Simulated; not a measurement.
# ScPd (CsCl-type structure)

Computed with an electronic-structure code (plane waves, PAW, 500 eV cutoff): r²SCAN, scalar-relativistic, no spin polarisation, 10×10×10 k-mesh, Gaussian smearing of 0.05 eV. The datasets are the program's generated set soft_2.

```yaml
crystal:
  lattice:
    - [3.29609, 0.00000, 0.00000]
    - [0.00000, 3.29609, 0.00000]
    - [0.00000, 0.00000, 3.29609]
  atoms:
    - { symbol: Sc, position: [0.00000, 0.00000, 0.00000] }
    - { symbol: Pd, position: [0.50000, 0.50000, 0.50000] }
```

The start was a prototype's sites filled with these elements; the Crystallography Open Database holds the compound in this structure.

The run above is the reference. The same cell was run again with other input settings; several of them aren't fit for production, so the rows show the settings' effect and aren't properties of the material.

```tsv
keys changed	outcome	ΔE (meV/atom)	P (GPa)	gap on the mesh (eV)	cell moment (μB)	largest force component (eV/Å)	SCF iterations	rough core-seconds	new warnings
none (reference)	converged	0.0	0.0	metal	–	0.000	–	–	–
basis.ecutwfc: 500 → "22.0 Ry"; kpoints.mp_grid.shift: [0.5, 0.5, 0.5]; hamiltonian.hubbard: {"sites": [{"species": "Pd", "l": "d", "u_eff": 8.0}], "double_counting": "amf"}	converged	–	-0.2	metal	–	0.000	9	3	cutoff below recommended; filled band counts differ across k points
basis.xc_grid: 3; hamiltonian.hubbard: {"sites": [{"species": "Pd", "l": "d", "u_eff": 5.0}], "double_counting": "amf"}	converged	–	0.0	metal	–	0.000	10	8	filled band counts differ across k points
scf.mixing.preconditioner: "resta"; scf.occupations.width: 0.05 → 0.1; kpoints.mp_grid.shift: [0.5, 0.5, 0.5]	converged	-18.4	-0.3	metal	–	0.000	7	3	–
kpoints.mp_grid.grid: [10, 10, 10] → [3, 3, 3]	converged	123.7	-1.3	metal	–	0.000	8	1.3	–
scf.eigensolver.kind: "davidson"; basis.precision: "f64"	converged	0.0	0.0	metal	–	0.000	8	7	–
scf.mixing.algorithm: "msr1"; scf.mixing.beta: 0.05; scf.mixing.ndim: 2	converged	0.0	0.0	metal	–	0.000	10	7	–
```

ΔE is the energy with the smearing extrapolated to zero. It is left out where the change alters the Hamiltonian or the spin treatment. The varied runs start from atomic densities (corrected by the program's trained start where that serves), with the default search for lower states unless a row changes it.

Question: What happens with these changes: basis.ecutwfc: 500 → "250 eV"?

Answer: outcome converged, ΔE (meV/atom) 1066.8, P (GPa) -1.6, gap on the mesh (eV) metal, largest force component (eV/Å) 0.000, SCF iterations 9, rough core-seconds 3, new warnings cutoff below recommended.

Question: What happens with these changes: scf.initial_density.chi_scale: 0.3; scf.occupations.method: "gaussian" → "fermi_dirac"; scf.occupations.width: 0.05 → 0.15?

Answer: outcome converged, ΔE (meV/atom) -3.0, P (GPa) 0.0, gap on the mesh (eV) metal, largest force component (eV/Å) 0.000, SCF iterations 12, rough core-seconds 8.

1 further run (cut off, refused for memory, with changed atoms or starts, or in doubt) is left out.

Hardware for the timed runs behind this: 2 threads of Arm Neoverse V2. The hosts were shared with other jobs. The program was a development build.
